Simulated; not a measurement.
NaNbO3:
```yaml
crystal:
  lattice:
    - [3.97618, 0.00000, 0.00000]
    - [0.00000, 3.97618, 0.00000]
    - [0.00000, 0.00000, 3.97618]
  atoms:
    - { symbol: Na, position: [0.00000, 0.00000, 0.00000] }
    - { symbol: Nb, position: [0.50000, 0.50000, 0.50000] }
    - { symbol: O, position: [0.00000, 0.50000, 0.50000] }
    - { symbol: O, position: [0.50000, 0.50000, 0.00000] }
    - { symbol: O, position: [0.50000, 0.00000, 0.50000] }
```

Relaxed with PBE. Special points in fractions of this cell's reciprocal vectors: Γ (0.000, 0.000, 0.000); X (0.000, 0.500, 0.000); M (0.500, 0.500, 0.000); R (0.500, 0.500, 0.500).

Question: List the band energies nearest the valence-band maximum at these points for PBE (plane waves, PAW).

Answer: In eV from the valence-band maximum; about four levels below and three above (degenerate sets whole), none deeper than 8.9 eV; points with the same levels are listed once.

```csv
k,below,above
Γ,-1.07 -1.07 -1.07 -0.76 -0.76 -0.76,1.65 1.65 1.65
X,-2.07 -2.07 -1.42 -0.84 -0.84,1.73 4.27 4.27
M,-1.82 -1.82 -1.48 -0.02,4.30 4.30 5.41
R,-4.49 0.00 0.00 0.00,5.44 5.44 5.44
```

Space group Pm-3m (cubic perovskite). This is a known high-temperature phase of the composition, computed here at zero pressure and temperature. The PBE relaxation kept the symmetry of its start. At this level the phase is dynamically unstable (imaginary phonons). No spin polarisation was allowed. Spin–orbit coupling is left out wherever it is not named.

Potentials: the later of the program's two PAW sets.
